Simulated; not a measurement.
# How far is this Mo2C from the hull?

Theory: DFT PBE, scalar-relativistic, plane waves, PAW. Settings: cutoff 420 eV, Γ-centred meshes spaced at most about 0.3 Å⁻¹, and about 0.25 Å⁻¹ or finer for metals (2π included), Gaussian smearing. No spin polarisation.

Formation energies are uncorrected and refer to the elements' standard structures at the same level.

All energies are static (0 K, no zero-point motion). The reference form of C is held partly by dispersion forces, which this level lacks.

The competitors are the elements and 4 reference phases of this chemical system (from databases or known types: Mo2C, Mo3C2, Mo4C3, MoC), relaxed at the same level; other known phases may be missing.

The candidate was reached from: random cell.

```
Mo C
1.0
     3.93414    0.00000    0.00000
     0.00000    3.93414    0.00000
     0.00000    0.00000    5.62451
Mo C
4 2
Cartesian
  0.0000 1.9671 3.9917
  1.9671 0.0000 3.9917
  0.0000 1.9671 1.6328
  1.9671 0.0000 1.6328
  1.9671 1.9671 4.8897
  1.9671 1.9671 0.7348
```

Task: Is it stable, and against what?

Result: Not the lowest form: another structure of the same formula lies lower. Its formation energy is 0.782 eV/atom. The lowest competing phase at this composition is this:

| phase | space group | source | share of atoms | ΔE_f (eV/atom) |
| --- | --- | --- | --- | --- |
| Mo2C | Pbcn (No. 60) | Materials Project | 1.0000 | -0.140 |

The candidate lies 0.92 eV/atom above this phase. The candidate matches no cell in the subsets of the Crystallography Open Database and the Materials Project at hand. A phase this far over the hull is unlikely to be made. It holds C–C pairs (shortest 1.47 Å).
